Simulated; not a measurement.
## Mn: a form to analyse

A model phase of Mn is cubic.

Simulated powder pattern, Cu Kα1, λ = 1.54056 Å (kinematic, ideal powder, no thermal factors, no anomalous dispersion; the 18 strongest lines at most, above 1 %, up to 2θ = 90°):

```json
[
 {"2θ (°)": "31.71", "I/Imax (%)": "100"},
 {"2θ (°)": "53.00", "I/Imax (%)": "63"},
 {"2θ (°)": "63.10", "I/Imax (%)": "35"},
 {"2θ (°)": "78.25", "I/Imax (%)": "8.8"},
 {"2θ (°)": "86.89", "I/Imax (%)": "13"}
]
```

Index the lines and give the lattice centring and cell parameters.

With 1/d² = (h² + k² + l²)/a², the values of sin²θ stand in the ratios 3 : 8 : 11 : 16 : 19. Centring F, a = b = c = 4.883 Å, α = β = γ = 90.00°. Lines: 31.71° (111), 53.00° (220), 63.10° (311), 78.25° (400), 86.89° (331). The structure behind the pattern has space group Fd-3m, origin choice 1 (No. 227); the lines alone need not fix it.

Relaxed structure: PBEsol, not spin-polarised, no dispersion term. These elements were put into this structure type; it need not be a real phase. Worked out with spglib and pymatgen to 0.01 Å.
